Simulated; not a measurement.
A sheet of Ge₂H (diamond (111) sheet of 2 bilayers, P-3m1 in the vacuum cell, 6 atoms) under equal strain ε along x and y, atoms relaxed, the unnamed program at the r²SCAN+D4 level (PAW). Strained cells keep size and symmetry, so buckling is not allowed; words on stability below refer to the unstrained layer.

```json
[
 {"ε (%)": "-4", "tension xx (N/m)": "-6.08", "gap on the k-mesh (eV)": "1.66"},
 {"ε (%)": "-2", "tension xx (N/m)": "-2.78", "gap on the k-mesh (eV)": "1.39"},
 {"ε (%)": "0", "tension xx (N/m)": "0.00", "gap on the k-mesh (eV)": "1.06"},
 {"ε (%)": "2", "tension xx (N/m)": "2.31", "gap on the k-mesh (eV)": "0.76"},
 {"ε (%)": "4", "tension xx (N/m)": "?", "gap on the k-mesh (eV)": "?"}
]
```

Question: Fit the shown tensions and predict the withheld one.

Answer: A parabola gives σ = 0.01 + 127.4ε + (-619)ε² N/m, whose slope estimates C11 + C12. At ε = 0.04 that is 4.12 N/m. The run itself gave 4.18 N/m.

Question: Do the same for the gap, with a straight line.

Answer: E_g = 1.07 + (-15.15)ε eV gives 0.46 eV. The run gave 0.49 eV.

The layer was typed in or built on a layer type; whether it exists free-standing was not checked. The r²SCAN+D4 relaxation kept the symmetry of its start; whether a distortion lowers the energy is not shown. Scalar-relativistic: spin–orbit coupling is off unless named, which matters more the heavier the elements.

Potentials: the later of the program's two PAW sets.
